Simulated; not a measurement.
ZrP$_{4}$Si$_{2}$:
```yaml
crystal:
  lattice:
    - [3.61201, 0.00000, 0.00000]
    - [-1.80601, 3.12809, 0.00000]
    - [0.00000, 0.00000, 45.00000]
  atoms:
    - { symbol: P, position: [0.33333, 0.66667, 0.39429] }
    - { symbol: Si, position: [0.66667, 0.33333, 0.41571] }
    - { symbol: P, position: [0.66667, 0.33333, 0.46508] }
    - { symbol: Zr, position: [0.00000, 0.00000, 0.50000] }
    - { symbol: P, position: [0.33333, 0.66667, 0.53492] }
    - { symbol: Si, position: [0.33333, 0.66667, 0.58429] }
    - { symbol: P, position: [0.66667, 0.33333, 0.60571] }
```
The layer is periodic in x and y and isolated along z.

Relaxed with PBE.

Question: Tabulate the total density of states from DFT-PBE with PAW potentials.

Answer: States/eV per cell of 7 atoms, means over 0.25 eV bins, energy of the bin centre from the Fermi level.

```csv
E (eV),total
-7.85,3.34
-7.60,2.30
-7.35,1.47
-7.10,1.18
-6.85,1.04
-6.60,1.11
-6.35,2.58
-6.10,0.56
-5.85,0.39
-5.60,0.52
-5.35,1.50
-5.10,1.57
-4.85,4.09
-4.60,2.13
-4.35,4.49
-4.10,4.97
-3.85,5.81
-3.60,3.84
-3.35,4.97
-3.10,3.60
-2.85,3.42
-2.60,4.01
-2.35,3.68
-2.10,6.00
-1.85,8.77
-1.60,5.05
-1.35,6.43
-1.10,1.52
-0.85,1.23
-0.60,1.34
-0.35,1.49
-0.10,1.35
0.15,1.48
0.40,1.72
0.65,3.00
0.90,0.86
1.15,1.40
1.40,1.91
1.65,5.08
1.90,5.12
2.15,3.85
2.40,4.73
2.65,4.85
2.90,5.23
3.15,5.19
3.40,6.72
3.65,6.56
3.90,4.89
4.15,3.38
4.40,4.80
4.65,4.53
```

Space group P-3m1 (MA2Z4 (octahedral core, outer Z over the far inner Z)-type). The layer was typed in or built on a layer type; whether it exists free-standing was not checked. Symmetry was held in the PBE relaxation; its stability against distortions is not shown here. No spin polarisation was allowed. Spin–orbit coupling is left out wherever it is not named.

Potentials: the later of the program's two PAW sets.
